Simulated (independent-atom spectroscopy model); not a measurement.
Computed as the mass-weighted sum of elemental attenuation coefficients from the Elam tables.

Question: What fraction of a narrow beam of 2.07 keV photons passes 0.00069 mm of PaCl₂O (density 5.619 g/cm³)?

Answer: The formula mass is 318.0 g/mol (xraylib weights).

```
element  atoms  mass fraction  μ/ρ (cm²/g)  product
     Pa      1         0.7266         1700     1236
     Cl      2         0.2230        411.6    91.81
      O      1         0.0503        630.5    31.73
```

The sum is μ/ρ = 1359 cm²/g, so μ = 7637 cm⁻¹ and the transmission is exp(−μt) = 0.590.
